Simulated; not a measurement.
A run. Input:

Input:
```yaml
crystal:
  lattice:
    - [1.64337, -4.99698, 0.0]
    - [1.64337, 4.99698, 0.0]
    - [0.0, 0.0, 4.12451]
  atoms:
    - { symbol: Ta, position: [0.639, 0.361, 0.25] }
    - { symbol: W, position: [0.918, 0.082, 0.25] }
    - { symbol: Ta, position: [0.361, 0.639, 0.75] }
    - { symbol: W, position: [0.082, 0.918, 0.75] }
kpoints:
  mp_grid: { grid: [11, 11, 8] }
basis: { xc_grid: 2 }
hamiltonian:
  xc: pbesol
  pseudopotentials: { paw: { folder: ./paw }, kind: paw }
scf:
  occupations: { method: gaussian, width: 0.1 }
relax:
  f_tol: 0.02
  max_steps: 150
  cell: {}
output: { eigenvalues: true }
```

Output (shortened):

```
Pseudopotential: Ta, paw, valence charge 13
Pseudopotential: W, paw, valence charge 14
Functional definition: PBEsol
Crystal: 4 atoms, lattice volume = 67.740 Å³
Basis set: ecut = 420 eV, 1317 PW (Γ), exchange–correlation on 72×72×60 points (8 copies of the dense FFT grid, shifted against one another)
Bands: 33, of which v1, the nominal top of the filled ones, is band 27 counted from 1 (26 counted from 0)
Symmetry: 8 space group operations
Space group: Cmcm (ITA 63), of the structure as read, at distance tolerance 4.1e-5 Å
k-points: 180 of 968
SCF 1 converged in 7 iterations: F = -40127.405492 eV  dr2 = 1.80e-8
relax step   1: F+E_penalty+E_count = -40127.40549150 eV  Δ(F+E_penalty+E_count) = +0.000e0 eV  max|allowed force component| = 1.561e0 eV/Å  Δτ_max = 0.0000 Å  P = +12.161 GPa  Ω = 67.740 Å³  (7 SCF iters, dr2 threshold 1.00e-7 eV, accepted)
Crystal: 4 atoms, lattice volume = 72.812 Å³
Basis set: ecut = 420 eV, 1411 PW (Γ), exchange–correlation on 72×72×60 points (8 copies of the dense FFT grid, shifted against one another)
SCF 2 converged in 6 iterations: F = -40127.647769 eV  dr2 = 1.20e-7
relax step   2: F+E_penalty+E_count = -40127.64776872 eV  Δ(F+E_penalty+E_count) = -2.423e-1 eV  max|allowed force component| = 7.298e-1 eV/Å  Δτ_max = 0.1118 Å  P = -9.671 GPa  Ω = 72.812 Å³  energy of the carried Pulay correction = -1.601e-3 eV  (6 SCF …
Crystal: 4 atoms, lattice volume = 69.405 Å³
Basis set: ecut = 420 eV, 1355 PW (Γ), exchange–correlation on 72×72×60 points (8 copies of the dense FFT grid, shifted against one another)
SCF 3 converged in 6 iterations: F = -40127.862977 eV  dr2 = 4.30e-9
relax step   3: F+E_penalty+E_count = -40127.86297692 eV  Δ(F+E_penalty+E_count) = -2.152e-1 eV  max|allowed force component| = 1.408e-1 eV/Å  Δτ_max = 0.0422 Å  P = -0.711 GPa  Ω = 69.405 Å³  energy of the carried Pulay correction = -5.385e-4 eV  (6 SCF …
Crystal: 4 atoms, lattice volume = 68.537 Å³
Basis set: ecut = 420 eV, 1335 PW (Γ), exchange–correlation on 72×72×60 points (8 copies of the dense FFT grid, shifted against one another)
SCF 4 converged in 6 iterations: F = -40127.877729 eV  dr2 = 3.57e-9
relax step   4: F+E_penalty+E_count = -40127.87772904 eV  Δ(F+E_penalty+E_count) = -1.475e-2 eV  max|allowed force component| = 1.114e-1 eV/Å  Δτ_max = 0.0318 Å  P = +1.344 GPa  Ω = 68.537 Å³  energy of the carried Pulay correction = -2.594e-4 eV  (6 SCF …
Crystal: 4 atoms, lattice volume = 68.813 Å³
SCF 5 converged in 6 iterations: F = -40127.881399 eV  dr2 = 4.94e-10
relax step   5: F+E_penalty+E_count = -40127.88139942 eV  Δ(F+E_penalty+E_count) = -3.670e-3 eV  max|allowed force component| = 6.153e-2 eV/Å  Δτ_max = 0.0060 Å  P = +0.326 GPa  Ω = 68.813 Å³  energy of the carried Pulay correction = -3.484e-4 eV  (6 SCF …
Crystal: 4 atoms, lattice volume = 68.894 Å³
Basis set: ecut = 420 eV, 1339 PW (Γ), exchange–correlation on 72×72×60 points (8 copies of the dense FFT grid, shifted against one another)
SCF 6 converged in 6 iterations: F = -40127.883119 eV  dr2 = 1.62e-9
relax step   6: F+E_penalty+E_count = -40127.88311852 eV  Δ(F+E_penalty+E_count) = -1.719e-3 eV  max|allowed force component| = 1.296e-2 eV/Å  Δτ_max = 0.0121 Å  P = -0.185 GPa  Ω = 68.894 Å³  energy of the carried Pulay correction = -3.747e-4 eV  (6 SCF …
Crystal: 4 atoms, lattice volume = 68.838 Å³
SCF 7 converged in 6 iterations: F = -40127.884386 eV  dr2 = 3.59e-10
relax step   7: F+E_penalty+E_count = -40127.88438600 eV  Δ(F+E_penalty+E_count) = -1.267e-3 eV  max|allowed force component| = 1.676e-2 eV/Å  Δτ_max = 0.0094 Å  P = -0.252 GPa  Ω = 68.838 Å³  energy of the carried Pulay correction = -3.567e-4 eV  (6 SCF …
Crystal: 4 atoms, lattice volume = 68.076 Å³
Basis set: ecut = 420 eV, 1327 PW (Γ), exchange–correlation on 72×72×60 points (8 copies of the dense FFT grid, shifted against one another)
SCF 8 converged in 6 iterations: F = -40127.972565 eV  dr2 = 2.64e-8
relax step   8: F+E_penalty+E_count = -40127.97256534 eV  Δ(F+E_penalty+E_count) = -8.818e-2 eV  max|allowed force component| = 2.957e-1 eV/Å  Δτ_max = 0.0729 Å  P = +0.941 GPa  Ω = 68.076 Å³  energy of the carried Pulay correction = -1.097e-4 eV  (6 SCF …
Crystal: 4 atoms, lattice volume = 66.940 Å³
Basis set: ecut = 420 eV, 1301 PW (Γ), exchange–correlation on 72×72×60 points (8 copies of the dense FFT grid, shifted against one another)
SCF 9 converged in 6 iterations: F = -40128.304744 eV  dr2 = 4.02e-8
relax step   9: F+E_penalty+E_count = -40128.30474403 eV  Δ(F+E_penalty+E_count) = -3.322e-1 eV  max|allowed force component| = 4.031e-1 eV/Å  Δτ_max = 0.0635 Å  P = +4.031 GPa  Ω = 66.940 Å³  energy of the carried Pulay correction = +2.634e-4 eV  (6 SCF …
Crystal: 4 atoms, lattice volume = 66.098 Å³
SCF 10 converged in 6 iterations: F = -40128.437358 eV  dr2 = 1.09e-7
relax step  10: F+E_penalty+E_count = -40128.43735820 eV  Δ(F+E_penalty+E_count) = -1.326e-1 eV  max|allowed force component| = 5.371e-1 eV/Å  Δτ_max = 0.0363 Å  P = +7.664 GPa  Ω = 66.098 Å³  energy of the carried Pulay correction = +5.441e-4 eV  (6 SCF …
Crystal: 4 atoms, lattice volume = 68.127 Å³
Basis set: ecut = 420 eV, 1349 PW (Γ), exchange–correlation on 72×72×60 points (8 copies of the dense FFT grid, shifted against one another)
SCF 11 converged in 6 iterations: F = -40128.575141 eV  dr2 = 9.25e-8
relax step  11: F+E_penalty+E_count = -40128.57514064 eV  Δ(F+E_penalty+E_count) = -1.378e-1 eV  max|allowed force component| = 5.561e-1 eV/Å  Δτ_max = 0.0540 Å  P = -0.375 GPa  Ω = 68.127 Å³  energy of the carried Pulay correction = -1.264e-4 eV  (6 SCF …
Crystal: 4 atoms, lattice volume = 70.384 Å³
Basis set: ecut = 420 eV, 1373 PW (Γ), exchange–correlation on 72×72×60 points (8 copies of the dense FFT grid, shifted against one another)
the search or the solves at the SCF's close seem to have found levels that the self-consistency loop had missed (the run counts 1) …
SCF 12 converged in 6 iterations: F = -40128.362052 eV  dr2 = 2.94e-8
relax step  12: F+E_penalty+E_count = -40128.36205223 eV  Δ(F+E_penalty+E_count) = +2.131e-1 eV  max|allowed force component| = 3.105e-1 eV/Å  Δτ_max = 0.0952 Å  P = -8.459 GPa  Ω = 70.384 Å³  energy of the carried Pulay correction = -8.490e-4 eV  (6 SCF …
Crystal: 4 atoms, lattice volume = 67.570 Å³
Basis set: ecut = 420 eV, 1345 PW (Γ), exchange–correlation on 72×72×60 points (8 copies of the dense FFT grid, shifted against one another)
SCF 13 converged in 9 iterations: F = -40128.626323 eV  dr2 = 4.26e-13
relax step  13: F+E_penalty+E_count = -40128.62632279 eV  Δ(F+E_penalty+E_count) = -5.118e-2 eV  max|allowed force component| = 4.573e-2 eV/Å  Δτ_max = 0.0721 Å  P = +0.980 GPa  Ω = 67.570 Å³  energy of the carried Pulay correction = +5.567e-5 eV  (9 SCF iters, accepted)
Crystal: 4 atoms, lattice volume = 67.841 Å³
SCF 14 converged in 5 iterations: F = -40128.629677 eV  dr2 = 1.37e-8
relax step  14: F+E_penalty+E_count = -40128.62967720 eV  Δ(F+E_penalty+E_count) = -3.354e-3 eV  max|allowed force component| = 4.792e-2 eV/Å  Δτ_max = 0.0014 Å  P = +0.038 GPa  Ω = 67.841 Å³  energy of the carried Pulay correction = -3.303e-5 eV  (5 SCF …
Crystal: 4 atoms, lattice volume = 67.818 Å³
Basis set: ecut = 420 eV, 1341 PW (Γ), exchange–correlation on 72×72×60 points (8 copies of the dense FFT grid, shifted against one another)
SCF 15 converged in 5 iterations: F = -40128.631105 eV  dr2 = 1.44e-8
relax step  15: F+E_penalty+E_count = -40128.63110495 eV  Δ(F+E_penalty+E_count) = -1.428e-3 eV  max|allowed force component| = 3.349e-2 eV/Å  Δτ_max = 0.0022 Å  P = +0.157 GPa  Ω = 67.818 Å³  energy of the carried Pulay correction = -2.554e-5 eV  (5 SCF …
Crystal: 4 atoms, lattice volume = 67.879 Å³
SCF 16 converged in 4 iterations: F = -40128.631210 eV  dr2 = 1.53e-7
relax step  16: F+E_penalty+E_count = -40128.63120993 eV  Δ(F+E_penalty+E_count) = -1.050e-4 eV  max|allowed force component| = 6.771e-3 eV/Å  Δτ_max = 0.0023 Å  P = -0.051 GPa  Ω = 67.879 Å³  energy of the carried Pulay correction = -4.531e-5 eV  (4 SCF …
Crystal: 4 atoms, lattice volume = 67.864 Å³
SCF 17 converged in 4 iterations: F = -40128.631222 eV  dr2 = 7.99e-9
relax step  17: F+E_penalty+E_count = -40128.63122152 eV  Δ(F+E_penalty+E_count) = -1.159e-5 eV  max|allowed force component| = 9.833e-4 eV/Å  Δτ_max = 0.0004 Å  P = +0.003 GPa  Ω = 67.864 Å³  energy of the carried Pulay correction = -4.047e-5 eV  (4 SCF …
Crystal: 4 atoms, lattice volume = 67.864 Å³
Basis set: ecut = 420 eV, 1341 PW (Γ), exchange–correlation on 80×80×64 points (8 copies of the dense FFT grid, shifted against one another)
SCF 18 converged in 6 iterations: F = -40128.636255 eV  dr2 = 4.98e-12
relax step  18: F+E_penalty+E_count = -40128.63625474 eV  Δ(F+E_penalty+E_count) = -5.033e-3 eV  max|allowed force component| = 5.613e-4 eV/Å  Δτ_max = 0.0000 Å  P = +0.090 GPa  Ω = 67.864 Å³  stress off target by 1.90e-1 GPa  SCF on the basis re-selected at …
Crystal: 4 atoms, lattice volume = 67.891 Å³
SCF 19 converged in 4 iterations: F = -40128.636273 eV  dr2 = 2.05e-8
relax step  19: F+E_penalty+E_count = -40128.63627289 eV  Δ(F+E_penalty+E_count) = -1.815e-5 eV  max|allowed force component| = 5.852e-4 eV/Å  Δτ_max = 0.0003 Å  P = -0.004 GPa  Ω = 67.891 Å³  energy of the carried Pulay correction = -8.672e-6 eV  (4 SCF …
Crystal: 4 atoms, lattice volume = 67.891 Å³
SCF 20 converged in 5 iterations: F = -40128.636279 eV  dr2 = 3.24e-12
relax step  20: F+E_penalty+E_count = -40128.63627890 eV  Δ(F+E_penalty+E_count) = -6.014e-6 eV  max|allowed force component| = 4.570e-4 eV/Å  Δτ_max = 0.0000 Å  P = -0.004 GPa  Ω = 67.891 Å³  stress off target by 1.17e-2 GPa  SCF on the basis re-selected at …
SCF converged after 5 iterations
Stability not checked: this state was not tested for a lower state beside it, because too few of the mixer's solves of this state at the end of the SCF gave a …
Free energy (F): -40128.636279 eV
Harris-Foulkes:  -40128.636279 eV  (|F-HF|=0.00e0)
Internal energy: -40128.617225 eV  (E = F + TS)
E sigma→0 (E₀):  -40128.626752 eV
Entropy (-TS):   -0.019054 eV (-4.763 meV/atom)
Fermi energy:    20.142953 eV
--- Per-component energies (eV) ---
  E_band       = -396.009216
  E_kinetic    = 1633.857236
  E_local      = -2267.012228  (includes V_loc(G=0)·N_el)
  E_nonlocal   = -61.643032
  E_hartree    = 884.143327
  E_xc         = -1169.936648
  E_vxc        = -929.805887  (∫ρ·V_xc dr)
  E_paw        = -33265.607686  (= ΣΔE_a)
  E_vpaw       = -539.692435  (= ΣTr[D̂ρ^β])
  E_aug_tail   = 0.000494  (compensation charges beyond the density's cutoff)
  E_ewald      = -5883.289830
  E_core_change = 0.871141  (= ΣΔE_core)
  E_smearing   = -0.019054  (= −TS)
  E_closure    =  0.000000  (closes the sum)
  Σ components = -40128.636279   (vs F -40128.636279, Δ=0.00e0)
--- Forces (eV/Å), atoms counted from 1 ---
  atom   1  Ta     0.00000000     0.00045701     0.00000000
  atom   2  W      0.00000000     0.00026496     0.00000000
  atom   3  Ta     0.00000000    -0.00045701     0.00000000
  atom   4  W      0.00000000    -0.00026496     0.00000000
  max |Σ_I F_I| component: 0.00e0 eV/Å
--- Stress (GPa, compression-positive) ---
       -0.011677       0.000000       0.000000
        0.000000      -0.001242       0.000000
        0.000000       0.000000       0.000109
  P = ⅓ Tr σ = -0.0043 GPa (-0.043 kbar)
--- Band table (eV; the first three rows and the last of 180) ---
  k-point 0: bands = ["-53.4927", "-53.4415", "-47.1913", "-47.1587", "-18.0094", "-17.8465", "-17.6996", "-17.4489", "-17.0820", "-17.0155", "-13.8873", "-13.8211", "-13.6698", "-13.5225", "-12.8723", "-12.8006", "11.3925", "14.7651", "15.8122", "15.8795", …
  k-point 1: bands = ["-53.4907", "-53.4434", "-47.1901", "-47.1599", "-18.0063", "-17.8602", "-17.6864", "-17.4496", "-17.0794", "-17.0180", "-13.8891", "-13.8213", "-13.6607", "-13.5325", "-12.8698", "-12.8035", "11.5629", "14.7561", "15.5336", "15.7359", …
  k-point 2: bands = ["-53.4852", "-53.4489", "-47.1866", "-47.1635", "-17.9981", "-17.8936", "-17.6482", "-17.4582", "-17.0720", "-17.0250", "-13.8898", "-13.8258", "-13.6395", "-13.5557", "-12.8624", "-12.8117", "12.0516", "14.6602", "15.0671", "15.4362", …
  k-point 179: bands = ["-53.4670", "-53.4670", "-47.1754", "-47.1754", "-17.9351", "-17.9351", "-17.5340", "-17.5340", "-17.0485", "-17.0485", "-13.9071", "-13.9071", "-13.6000", "-13.6000", "-12.8371", "-12.8371", "14.4983", "14.4983", "14.9117", "14.9117", …
--- Relaxed structure (18 steps of the walk, 17 accepted, 2 SCFs on fresh bases) ---
  F+E_penalty+E_count = -40128.63627890 eV   max|allowed force component| = 4.570e-4 eV/Å   (the final SCF, on the basis selected at the relaxed cell)
  cell:  # Å, volume = 67.8906 Å³
    - [1.3097763032330363, -5.509507839092048, 0.0]
    - [1.3097763032330363, 5.509507839092048, 0.0]
    - [0.0, 0.0, 4.70402922530036]
  atoms:
    - { symbol: Ta, position: [0.6782090307421944, 0.32179096925780554, 0.25] }
    - { symbol: W, position: [0.9329926990993455, 0.06700730090065454, 0.25] }
    - { symbol: Ta, position: [0.32179096925780554, 0.6782090307421944, 0.75] }
    - { symbol: W, position: [0.06700730090065454, 0.9329926990993455, 0.75] }
```

Cost: very roughly 6 core-minutes on shared cores.

The start of the workflow was typed in or built on a structure type; neither database checked (COD, Materials Project) lists it. It is a hypothetical cell. The cell was relaxed with PBEsol under the symmetry of its start; its stability against distortions is not shown here. The run is not spin-polarised. Its formation energy is positive at this level, so the cell is not the ground state: it lies above separate Ta and W. Spin–orbit coupling is left out wherever it is not named.

Potentials: the earlier of the program's two PAW sets. The files were generated under PBE; for other functionals the program regenerates the frozen cores, and for LDA and PBEsol the local potential too.

The program is a plane-wave DFT code.
